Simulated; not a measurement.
BaMgF4 in space group Cmcm (No. 63; Pearson symbol oS24) under volume change, DFT-PBEsol with PAW potentials, shape and atoms relaxed at each volume.

```tsv
V (Å³/atom)	E − E(relaxed) (meV/atom)	P (GPa)	gap on the k-mesh (eV)
12.914	21.5	6.04	7.56
13.340	8.8	3.60	7.41
13.766	2.0	1.61	7.26
14.191	0.0	-0.01	7.06
14.617	1.8	-1.31	6.82
15.043	6.8	-2.45	6.59
15.469	14.7	-3.46	6.40
```

What does a third-order Birch–Murnaghan fit give for V₀, B₀ and B′?

V₀ = 14.19 Å³/atom, B₀ = 49.8 GPa, B′ = 5.3.

How does the gap respond to pressure near equilibrium?

dE_g/d ln V ≈ -6.7 eV, so dE_g/dP = −(dE_g/d ln V)/B₀ ≈ 130 meV/GPa (for the gap sampled on this mesh).

The first step of the workflow began from a Materials Project structure, measured or hypothetical; the Crystallography Open Database copy checked does not list it. COD files the formula under space group No. 36. Its standing as an ambient phase is unchecked. The PBEsol relaxation kept the symmetry of its start. At this level the phase is dynamically unstable (imaginary phonons). Spin–orbit coupling is left out wherever it is not named.

Potentials: the earlier of the program's two PAW sets. The files were generated under PBE; for other functionals the program regenerates the frozen cores, and for LDA and PBEsol the local potential too.
